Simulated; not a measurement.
ZnSnN$_{2}$ in space group R-3m (No. 166; Sn on 3a, Zn on 3b, N on 6c) under volume change, DFT-PBE with PAW potentials, shape and atoms relaxed at each volume.

| V (Å³/atom) | E − E(relaxed) (meV/atom) | P (GPa) | gap on the k-mesh (eV) |
|---|---|---|---|
| 10.535 | 57.1 | 19.20 | 0.96 |
| 10.882 | [?] | [?] | [?] |
| 11.229 | 5.7 | 5.34 | 0.68 |
| 11.576 | 0.0 | 0.01 | 0.45 |
| 11.924 | 5.0 | -4.45 | 0.24 |
| 12.271 | [?] | [?] | [?] |
| 12.618 | 40.0 | -11.30 | 0.00 |

Task: Complete the blanks.

Result: 
- 12.271, E − E(relaxed) (meV/atom): 18.8
- 12.271, P (GPa): -8.19
- 12.271, gap on the k-mesh (eV): 0.04
- 10.882, E − E(relaxed) (meV/atom): 23.9
- 10.882, P (GPa): 11.67
- 10.882, gap on the k-mesh (eV): 0.84

Task: What does a third-order Birch–Murnaghan fit give for V₀, B₀ and B′?

Result: V₀ = 11.58 Å³/atom, B₀ = 162 GPa, B′ = 4.8.

A made-up cell: these elements were put on the sites of a structure type; neither database checked (COD, Materials Project) lists it. Its standing as an ambient phase is unchecked. Symmetry was held in the PBE relaxation; whether a distortion lowers the energy is not shown. Spin–orbit coupling is left out wherever it is not named.

Potentials: the later of the program's two PAW sets.
